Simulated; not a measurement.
A scan (energy against volume; even scaling of the relaxed cell, symmetry kept) gave these values. These are PBE (plane waves to 420 eV, PAW, scalar-relativistic) values and carry that method's errors.

| Item | Value |
|---|---|
| Bulk modulus at fixed cell shape B₀ (third-order Birch-Murnaghan fit) | 151 GPa |
| Pressure derivative B₀′ (fit) | 4.8 |
| Equilibrium volume of the fit | 16.75 Å³/atom |

Task: Of these crystals, all scanned alike, which one is it?
(A) Mg₃Sb₂ (A-La2O3 type, space group P-3m1)
(B) TiB₂ (AlB2 type, space group P6/mmm)
(C) TiAl₃ (D022 type, space group I4/mmm)
(D) YRu₂Si₂ (space group I4/mmm)

Result: D, YRu₂Si₂ (space group I4/mmm). The others have, for the bulk modulus at fixed cell shape: TiAl3 106 GPa, Mg3Sb2 41.8 GPa, TiB2 255 GPa

All were relaxed with their symmetry unable to fall. Spin-orbit coupling is left out. TiAl3 is run without spin polarisation. TiB2 is run without spin polarisation. YRu2Si2 is run without spin polarisation. With the shape held, the modulus is that of even scaling; a crystal free to change shape is softer.

(Under strain, the slope of the energy per volume gives the stress and its curvature an elastic modulus.)
